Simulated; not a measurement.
**Energy ranking of Al3Cr2 structures**

Computed with an electronic-structure code, DFT PBE, scalar-relativistic, plane waves, PAW. Settings: cutoff 420 eV, Γ-centred meshes spaced at most about 0.3 Å⁻¹, and about 0.25 Å⁻¹ or finer for metals (2π included), Gaussian smearing. Spin is collinear.

The zero of energy is the elements' standard structures at the same level; no fitted shifts are applied.

All energies are static (0 K, no zero-point motion). The comparison covers the computed candidates alone. Another magnetic order may lie lower.

Invented guesses were relaxed alike, and ends that match in structure, energy and magnetic state were merged. ΔE counts from the first row. Coordination counts all near atoms (those within 1.25 times the shortest distance at each site; a plus sign parts nearer from farther groups; a slash parts the counts of unlike sites). The ends were matched against large subsets of the Crystallography Open Database and the Materials Project, so a missing match doesn't prove that a structure is unreported.

```
#           reached from  type and space group  atoms  Å³/atom     coordination  ΔE (meV/atom)  gap on mesh (eV)                                         moments  in databases
1    Ga3Ni2 type (P-3m1)       P-3m1 (No. 164)     10     16.0  Al 8/6+6, Cr 11              0              0.00                                 opposed, 1.9 μB      no match
2    Ga3Ni2 type (P-3m1)       P-3m1 (No. 164)      5     15.8    Al 6/8, Cr 11             20              0.00                                 opposed, 1.4 μB      no match
3  Ti3C2 type (P6_3/mmc)    P6_3/mmc (No. 194)     10     14.4  Al 10/12, Cr 12            126              0.00                                parallel, 0.8 μB      no match
4    Fe3Ge2 type (P-6m2)       P-6m2 (No. 187)      5     16.3  Al 11, Cr 8/3+6            264              0.00  opposed, unequal moments (Cr +3.1, Cr -2.1 μB)      no match
```

The lowest: Space group P-3m1 (No. 164), trigonal, a = 4.259 Å, c = 5.106 Å. Al on a site of symmetry 3m is surrounded by 1 Cr at 2.48 Å, 1 Cr at 2.63 Å, 3 Al at 2.74 Å, 3 Cr at 2.84 Å and 3 Al at 3.14 Å; around Al on a site of symmetry -3m lie 6 Cr at 2.52 Å and 6 Al at 3.14 Å; around Cr lie 5 Al at 2.48–2.63 Å, 3 Cr at 2.68 Å and 3 Al at 2.84 Å. The opposed moments need a cell of 10 atoms. Its energy over the elements is +0.03 eV/atom. It can't be a ground state, since the elements alone are lower. An observed structure of this formula, if there is one, may be missing.

```xyz
10
Lattice="4.2589 0.0000 0.0000 -2.1295 3.6883 0.0000 0.0000 0.0000 10.2114" Properties=species:S:1:pos:R:3 pbc="T T T"
Al    2.1295    1.2294    9.6049
Al    0.0000    2.4589    0.6065
Al    0.0000    0.0000    7.6586
Al    2.1295    1.2294    4.4992
Al    0.0000    2.4589    5.7122
Al    0.0000    0.0000    2.5529
Cr    2.1295    1.2294    2.0230
Cr    0.0000    2.4589    8.1885
Cr    2.1295    1.2294    7.1287
Cr    0.0000    2.4589    3.0827
```

The second: Space group P-3m1 (No. 164), trigonal, a = 4.227 Å, c = 5.110 Å. Around Al on a site of symmetry 3m lie 1 Cr at 2.47 Å, 1 Cr at 2.64 Å, 3 Al at 2.72 Å, 3 Cr at 2.84 Å and 3 Al at 3.13 Å; Al on a site of symmetry -3m is surrounded by 6 Cr at 2.49 Å and 6 Al at 3.13 Å; around Cr lie 4 Al at 2.47–2.49 Å, 1 Al at 2.64 Å, 3 Cr at 2.64 Å and 3 Al at 2.84 Å. Counting all near atoms, the first has Al 8/6+6, Cr 11 and the second has Al 6/8, Cr 11. Cells relaxed within their symmetry can be saddle points.

```cif
data_structure
_symmetry_space_group_name_H-M 'P 1'
_symmetry_Int_Tables_number 1
_cell_length_a 4.2267
_cell_length_b 4.2267
_cell_length_c 5.1104
_cell_angle_alpha 90.000
_cell_angle_beta 90.000
_cell_angle_gamma 120.000
_cell_volume 79.07
loop_
_atom_site_label
_atom_site_type_symbol
_atom_site_fract_x
_atom_site_fract_y
_atom_site_fract_z
_atom_site_occupancy
Al1 Al 0.00000 0.00000 0.38307 1
Al2 Al 0.66667 0.33333 0.61693 1
Al3 Al 0.33333 0.66667 0.00000 1
Cr1 Cr 0.00000 0.00000 0.90037 1
Cr2 Cr 0.66667 0.33333 0.09963 1
```

Some structure types and database cells were kept out of the candidates from the start, so a known form may be missing.
